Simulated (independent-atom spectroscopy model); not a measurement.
## KVF₃: microprobe k-ratios

Material: KVF₃, density 3.464 g/cm³ (from a cell in the Crystallography Open Database). Simulated microprobe data: single-scattering Monte Carlo (8000 tracks, Dirac elastic cross sections, Joy-Luo stopping), k-ratios against notional pure-element standards, absorption on the way out, no fluorescence or Coster-Kronig feeding. H to Be give no line. Absorption of lines under 1 keV comes from tables that are poor there, so their k-ratios are uncertain by tens of per cent; lines near an edge of the matrix are ill-defined too.

Beam 25 keV at normal incidence, take-off angle 52.5°.

| line | mass share (%) | k-ratio | k / mass fraction | escaping fraction | mean depth (nm) |
| --- | --- | --- | --- | --- | --- |
| K Kα | 26.6 | 0.256 | 0.96 | 0.89 | 1300 |
| V Kα | 34.6 | 0.302 | 0.87 | 0.90 | 1200 |
| F Kα | 38.8 | 0.0621 | 0.16 | 0.08 | 1400 |

Run: 3.5 s of CPU time on 1 thread of Intel(R) Xeon(R) Processor @ 2.60GHz (shared host), peak memory 0.87 GiB. The time includes the standards where they had not yet been cached.
